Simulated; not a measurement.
How far is this MgCdS₂ from the hull?

All numbers below come from an electronic-structure code, DFT PBE, scalar-relativistic, plane waves, PAW. Settings: cutoff 420 eV, Γ-centred meshes spaced at most about 0.3 Å⁻¹ (2π included), Gaussian smearing. No spin polarisation.

The zero of energy is the elements' standard structures at the same level; no fitted shifts are applied.

All energies are static (0 K, no zero-point motion). The reference form of S is held partly by dispersion forces, which this level lacks.

The competitors are the elements and 13 reference phases of this chemical system (from databases or known types, among them CdS, CdS2, Mg15Cd, Mg2Cd, Mg3Cd, Mg5Cd, MgCd, MgCd2), relaxed at the same level; other known phases may be missing.

The candidate was reached from: Mg and Cd ordered on wurtzite sites.

```
Mg Cd S
1.0
     4.12294    0.00000    0.00000
    -2.06147    3.57057    0.00000
     0.00000    0.00000    6.67338
Mg Cd S
1 1 2
Direct
  0.00000 0.00000 0.49563
  0.66667 0.33333 0.00193
  0.66667 0.33333 0.38634
  0.00000 0.00000 0.86611
```

The lowest competing mixture at this composition:

```json
{"phase": "CdS", "space group": "P6_3mc (No. 186)", "source": "COD", "share of atoms": "0.5000", "ΔE_f (eV/atom)": "-0.660"}
{"phase": "MgS", "space group": "Fm-3m (No. 225)", "source": "textbook type", "share of atoms": "0.5000", "ΔE_f (eV/atom)": "-1.444"}
```

Task: What are the hull's energy here, the candidate's formation energy and its margin?

Result: The hull lies at -1.052 eV/atom, the weighted sum of the last column. The candidate has -1.043 eV/atom, which is 9 meV/atom above it. The candidate matches no cell in the subsets of the Crystallography Open Database and the Materials Project at hand. Such a margin is small enough for a metastable phase. Checks: no imaginary mode on a 2×2×1 q mesh.
